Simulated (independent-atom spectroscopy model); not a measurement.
## TaBe₂: neutron scattering length density

Material: TaBe₂, density 9.573 g/cm³ (from a DFT-relaxed cell). Computed from tabulated neutron scattering lengths and cross sections; absorption goes as the wavelength, and magnetic scattering is left out.

Wavelength 1.798 Å.

* Scattering length density: 6.52 × 10⁻⁶ Å⁻²
* Critical q: 0.0181 Å⁻¹
* Absorption coefficient: 0.597 cm⁻¹
* Incoherent coefficient: 0.000394 cm⁻¹
* N × coherent cross section (no crystal structure): 0.616 cm⁻¹
* 1/e length, absorption and incoherent: 16.7 mm
* X-ray scattering length density at Cu Kα (rₑNΣf₁, Henke): 61.7 × 10⁻⁶ Å⁻²
